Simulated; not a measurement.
BaMgF₄ in space group Cmc2_1 (No. 36; Pearson symbol oS24) at seven volumes, plane-wave PAW PBEsol, shape and atoms relaxed at each. One row is withheld.

| V (Å³/atom) | P (GPa) | gap on the k-mesh (eV) |
|---|---|---|
| 13.158 | 5.92 | 7.46 |
| 13.592 | 3.80 | 7.34 |
| 14.026 | 1.82 | 7.19 |
| 14.460 | 0.00 | 6.99 |
| 14.893 | -1.63 | 6.82 |
| 15.327 | -3.06 | 6.66 |
| 15.761 | ? | ? |

Q: Fit the shown pressures and predict the withheld one.

A: Third-order Birch–Murnaghan: P = (3/2)B₀(x^(7/2) − x^(5/2))[1 + (3/4)(B′ − 4)(x − 1)] with x = (V₀/V)^(2/3). Least squares on the six rows gives V₀ = 14.464 Å³/atom, B₀ = 56.83 GPa, B′ = 2.21. At V = 15.761, x = 0.9444 and P = -4.42 GPa. The run itself gave -4.29 GPa.

Q: Do the same for the gap.

A: A parabola in y = ln(V/V₀) gives E_g = 7.01 + (-5.7)y + (-8)y² eV; at y = 0.0859 that is 6.46 eV. The run gave 6.51 eV. The point lies outside the fitted range, where a parabola is only a rough guide; the miss alone does not show a change of band edges.

The first step of the workflow began from a Materials Project structure, measured or hypothetical; the Crystallography Open Database files this formula in space group No. 36, but the cells were not matched. Its standing as an ambient phase is unchecked. The cell was relaxed with PBEsol under the symmetry of its start; its stability against distortions is not shown here. Spin–orbit coupling is left out wherever it is not named.

Potentials: the later of the program's two PAW sets.
